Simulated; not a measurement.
Question: TaC (rock salt, Fm-3m) is relaxed with the unnamed program at the r²SCAN level (PAW). What lattice parameters of the conventional cell result?

Answer: a = 4.462 Å.

Question: Is it a metal or does it have a gap at this level?

Answer: No gap at this level.

The r²SCAN relaxation kept the symmetry of its start. The run is not spin-polarised. Scalar-relativistic: spin–orbit coupling is off unless named, which matters more the heavier the elements.

Potentials: the earlier of the program's two PAW sets. The files were generated under PBE; for other functionals the program regenerates the frozen cores, and for LDA and PBEsol the local potential too.
